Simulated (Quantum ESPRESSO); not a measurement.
## Electric field gradients in LaF3

```
LaF3
1.0
    4.14986     0.00000     0.00000
   -2.07493     3.59388     0.00000
    0.00000     0.00000     7.32650
La F
2 6
Direct
  0.66667   0.33333   0.75000
  0.33333   0.66667   0.25000
  0.33333   0.66667   0.92003
  0.66667   0.33333   0.07997
  0.66667   0.33333   0.42003
  0.33333   0.66667   0.57997
  0.00000   0.00000   0.25000
  0.00000   0.00000   0.75000
```
The cell comes from the Materials Project (a computed structure). It is LaF3 in P6₃/mmc; whether this form has been observed was not checked. Stability against distortions was not tested. The run has no spin polarisation.

Computed: field gradients by PBE PAW (JTH datasets; density from pw.x of a modified build of Quantum ESPRESSO, gradients reconstructed from it by a script), 30 Ha, k-mesh 6×6×3 through Γ.

```tsv
site	site symmetry	Vzz (a.u.)	η_Q	∣C_Q∣ (MHz)
La (atoms 1, 2)	-6m2	-0.255	0.00	12.0 (¹³⁹La)
F1 (atoms 3, 4, 5, 6)	3m	0.047	0.00	–
F2 (atoms 7, 8)	-6m2	-0.250	0.00	–
```

Quadrupole moments taken as inputs (sizes, barn, from the tables of PySCF and pymatgen): ¹³⁹La 0.2.

Convention: |Vzz| is the largest principal value, η_Q = (Vxx − Vyy)/Vzz, |C_Q| = |eQVzz/h|. Cores are frozen. Against all-electron runs on small test molecules, this scheme's |Vzz| missed by −6 to +4 % (−29 % in KF) on F. La had no test against all-electron runs. Spin–orbit coupling is left out, a limit on La.
